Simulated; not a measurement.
Input:

Input:
```yaml
crystal:
  lattice:
    - [-1.6772893499, 1.6772893499, 3.0616596062]
    - [1.6772893499, -1.6772893499, 3.0616596062]
    - [1.6772893499, 1.6772893499, -3.0616596062]
  atoms:
    - { symbol: Si, position: [0.1919425255, 0.1919425255, 0.0] }
    - { symbol: Si, position: [0.8080574745, 0.8080574745, 0.0] }
kpoints:
  mp_grid: { grid: [17, 17, 17] }
  band_path:
    path:
      - [[0.0, 0.0, 0.0], [0.0, 0.0, 0.5], [0.25, 0.25, 0.25], [0.0, 0.5, 0.0], [0.0, 0.0, 0.0], [0.5, 0.5, -0.5], [0.3250312495, 0.6749687505, -0.3250312495]]  # Γ-X-P-N-Γ-M-S
      - [[-0.3250312495, 0.3250312495, 0.3250312495], [0.0, 0.0, 0.0]]  # S_0-Γ
      - [[0.0, 0.0, 0.5], [-0.1500624989, 0.1500624989, 0.5]]  # X-R
      - [[0.5, 0.5, -0.1500624989], [0.5, 0.5, -0.5]]  # G-M
    npoints: 12
basis: { xc_grid: 2 }
hamiltonian:
  xc: pbesol
  pseudopotentials: { kind: paw }
scf:
  n_extra_bands: 8
  convergence: { dr2_threshold: 0.0000000001 }
  occupations: { method: gaussian, width: 0.05 }
checkpoint: { write: metal.run }
output:
  forces: true
  stress: true
  eigenvalues: true
  cutoff_correction: 700 eV
  dos:
    e_range: [-15.0, 12.0]
    de: 0.05
    nscf_kmesh: { grid: [26, 26, 26] }
    projected: { site_lists: { cell: [Si] } }
```

Output (shortened):

```
Pseudopotential: Si, paw, valence charge 4
Functional definition: PBEsol
Crystal: 2 atoms, lattice volume = 34.453 Å³
Basis set: ecut = 420 eV, 671 PW (Γ), exchange–correlation on 54×54×54 points (8 copies of the dense FFT grid, shifted against one another)
Bands: 12, of which v1, the nominal top of the filled ones, is band 4 counted from 1 (3 counted from 0)
Symmetry: 16 space group operations
Space group: I4/mmm (ITA 139), of the structure as read, at distance tolerance 3.3e-5 Å
k-points: 405 of 4913
SCF iter   1: F=—  HF=-1242.534373 eV  |F-HF|=—  |Δ(HF+E_count)|=         —  Δρ=3.69e-3  dr2=6.53e-3  ethr=1.77e-3  ⟨swp⟩=5.5  Hψ=33842  notcnv=0  defer=311
preconditioner: auto → Kerker (q_TF=auto, 2.139 Å⁻¹)
SCF iter   2: F=—  HF=-1242.532913 eV  |F-HF|=—  |Δ(HF+E_count)|=   1.46e-3  Δρ=2.17e-3  dr2=2.43e-3  ethr=8.16e-5  ⟨swp⟩=1.0  Hψ=8101  notcnv=0  defer=723
SCF iter   3: F=—  HF=-1242.532062 eV  |F-HF|=—  |Δ(HF+E_count)|=   8.51e-4  Δρ=2.59e-4  dr2=3.39e-5  ethr=3.04e-5  ⟨swp⟩=2.1  Hψ=5265  notcnv=0  defer=723
SCF iter   4: F=—  HF=-1242.532061 eV  |F-HF|=—  |Δ(HF+E_count)|=   1.09e-6  Δρ=8.36e-5  dr2=2.67e-6  ethr=4.24e-7  ⟨swp⟩=1.5  Hψ=4368  notcnv=0  defer=723
SCF iter   5: F=—  HF=-1242.532061 eV  |F-HF|=—  |Δ(HF+E_count)|=   1.37e-7  Δρ=1.34e-5  dr2=3.73e-8  ethr=3.33e-8  ⟨swp⟩=2.0  Hψ=5427  notcnv=0  defer=723
SCF iter   6: F=—  HF=-1242.532061 eV  |F-HF|=—  |Δ(HF+E_count)|=   4.67e-8  Δρ=2.48e-6  dr2=1.60e-9  ethr=4.66e-10  ⟨swp⟩=1.0  Hψ=3862  notcnv=0  defer=723
SCF iter   7: F=-1242.532061 eV  HF=-1242.532061 eV  |F-HF|=6.14e-12  |Δ(HF+E_count)|=  4.09e-12  Δρ=2.75e-7  dr2=2.66e-11  ethr=1.25e-12  ⟨swp⟩=8.8  Hψ=22727  notcnv=0
SCF 1 converged in 7 iterations: F = -1242.532061 eV  dr2 = 2.66e-11
NSCF: frozen V_eff on 112 k-points
NSCF: frozen V_eff on 1330 k-points
SCF converged after 7 iterations
Free energy (F): -1242.532061 eV
Harris-Foulkes:  -1242.532061 eV  (|F-HF|=6.14e-12)
Internal energy: -1242.531080 eV  (E = F + TS)
E sigma→0 (E₀):  -1242.531571 eV
Entropy (-TS):   -0.000981 eV (-0.490 meV/atom)
Estimated correction to a cutoff of 700 eV: -0.000638 eV
Fermi energy:    7.776622 eV
--- Per-component energies (eV) ---
  E_band       = 21.532123
  E_kinetic    = 80.960270
  E_local      = -27.042887  (includes V_loc(G=0)·N_el)
  E_nonlocal   = 51.769344
  E_hartree    = 7.398342
  E_xc         = -110.030227
  E_vxc        = -94.496972  (∫ρ·V_xc dr)
  E_paw        = -997.375309  (= ΣΔE_a)
  E_vpaw       = -4.454320  (= ΣTr[D̂ρ^β])
  E_aug_tail   = 0.000013  (compensation charges beyond the density's cutoff)
  E_ewald      = -248.273747
  E_core_change = 0.063121  (= ΣΔE_core)
  E_smearing   = -0.000981  (= −TS)
  E_closure    = 0.000000  (closes the sum)
  Σ components = -1242.532061   (vs F -1242.532061, Δ=0.00e0)
  [band-id]    e_kinetic+e_local+e_nonlocal+2·e_hartree+e_vxc+e_vpaw+e_augmentation_tail = 21.532133   (vs E_band 21.532123, Δ=1.03e-5)
--- Forces (eV/Å), atoms counted from 1 ---
  atom   1  Si     0.00000000     0.00000000    -0.00001140
  atom   2  Si     0.00000000     0.00000000     0.00001140
  max |Σ_I F_I| component: 6.94e-18 eV/Å
--- Stress (GPa, compression-positive) ---
       -0.000499       0.000000       0.000000
        0.000000      -0.000499       0.000000
        0.000000       0.000000      -0.001218
  P = ⅓ Tr σ = -0.0007 GPa (-0.007 kbar)
--- Band table (eV; the first three rows and the last of 405) ---
  k-point 0: bands = ["-4.9757", "7.7182", "8.2401", "8.2401", "10.4127", "11.2896", "12.1748", "12.7370", "12.7370", "16.0492", "17.3798", "17.6943"]
  k-point 1: bands = ["-4.8889", "7.6104", "7.7778", "7.8531", "10.4966", "11.8855", "12.4169", "12.6482", "12.7286", "16.0096", "17.0253", "17.7506"]
  k-point 2: bands = ["-4.6292", "6.8954", "7.0547", "7.3027", "10.7425", "11.7006", "12.4656", "13.1711", "14.0263", "14.4627", "17.7270", "18.5391"]
  k-point 404: bands = ["-2.4621", "0.3786", "5.9264", "6.5232", "8.7235", "10.5457", "18.0505", "19.0874", "19.7349", "19.9325", "20.1009", "21.1895"]
```

Cost: very roughly 30 core-seconds on shared cores.

The start of the workflow was typed in or built on a structure type; the Crystallography Open Database copy checked does not list it. It is not the phase usual at ambient conditions (space group No. 227). The PBEsol relaxation kept the symmetry of its start. At this level the phase comes out mechanically unstable, but only narrowly (C11 = 141 GPa against C12 = 144 GPa, on a 25×25×25 mesh with 0.1 eV Fermi–Dirac smearing), and a metal's shear constants are sensitive to mesh and smearing.

Potentials: the later of the program's two PAW sets.

The program is a plane-wave DFT code.
